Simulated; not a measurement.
Space group Pm-3m (No. 221); a = 3.179 Å, b = 3.179 Å, c = 3.179 Å, α = 90.00°, β = 90.00°, γ = 90.00°

```json
[
 {"atom": "Ta", "site": "1a", "symmetry": "m-3m", "x": "0.0000", "y": "0.0000", "z": "0.0000"},
 {"atom": "As", "site": "1b", "symmetry": "m-3m", "x": "0.5000", "y": "0.5000", "z": "0.5000"}
]
```

Describe the stacking of atomic layers parallel to (111) and the surface mesh of an ideal cut.

Surface mesh 4.496 Å × 4.496 Å, angle 120.0°, area 17.50 Å². The stacking repeats (up to a lateral shift) every 1.835 Å. Layers (atoms within 0.1 Å grouped), per mesh:

```
layer  height (Å)  atoms  gap to next (Å)
-----  ----------  -----  ---------------
1            0.00     Ta             0.92
2            0.92     As             0.92
```

Cell and atoms are relaxed ones (PBEsol, not spin-polarised, no dispersion term). This is a model phase: the elements were set into a structure type, and it need not exist. By spglib and pymatgen, symprec 0.01 Å.
